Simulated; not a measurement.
# Fitting the PBEsol energy curve of TbBi

Symmetry: Fm-3m, No. 225, cubic system. The conventional cell has a = 6.280 Å, b = 6.280 Å, c = 6.280 Å, α = 90.00°, β = 90.00°, γ = 90.00°. Bi (site symmetry m-3m) has 6 Tb at 3.14 Å as nearest neighbours. Tb (site symmetry m-3m) is surrounded by 6 Bi at 3.14 Å.

The cell was scaled at fixed shape and fractions and run with an electronic-structure code, built-in PAW, cutoff 420 eV; PBEsol, k mesh 7 × 7 × 7 on the cell of 2 atoms, fermi-dirac occupations of 0.05 eV, collinear spin, ferromagnetic start, no spin-orbit coupling. The potentials were made for PBE. Energies are those that the program minimises, any entropy of the smearing included. For a metal such a mesh isn't converged to the digits shown. The magnetic state is the one that the start led to, which needn't be the lowest. Plain semilocal runs treat an open f shell poorly.

```csv
V (Å³/atom),energy over the lowest row (meV/atom)
29.1016,20.700
29.7208,9.082
30.3400,2.333
30.9591,0.000
31.5783,?
32.1975,6.979
32.8167,15.532
```

Question: Fit the third-order Birch-Murnaghan form, give V0, B0 and B′, and predict the energy left open.

Answer: With y = (V0/V)^(2/3), E = E0 + (9 V0 B0/16) [(y - 1)³ B′ + (y - 1)² (6 - 4y)]. Least squares through the rows shown give V0 = 30.9995 Å³/atom, E0 = 0.000 meV, B0 = 51.40 GPa (1 eV/Å³ = 160.218 GPa) and B′ = 4.00, with a largest miss of 0.008 meV. At V = 31.5783 the form with these constants gives 1.681 meV; the run gave 1.675 meV an atom. Other set-ups at this level, from all their volumes (Å³/atom, GPa): unnamed code, all-electron LAPW, scalar-relativistic: V0 31.067, B0 51.35.

Timing: of two timed runs behind this (PBEsol equation of state; inputs of 2 atoms), the shorter needed 22 s of wall time and the longer 4.3 min, on 2 threads of AMD EPYC 9R45 (Zen 5) or Arm Neoverse V1. The hosts were shared with other jobs. The program was a development build.
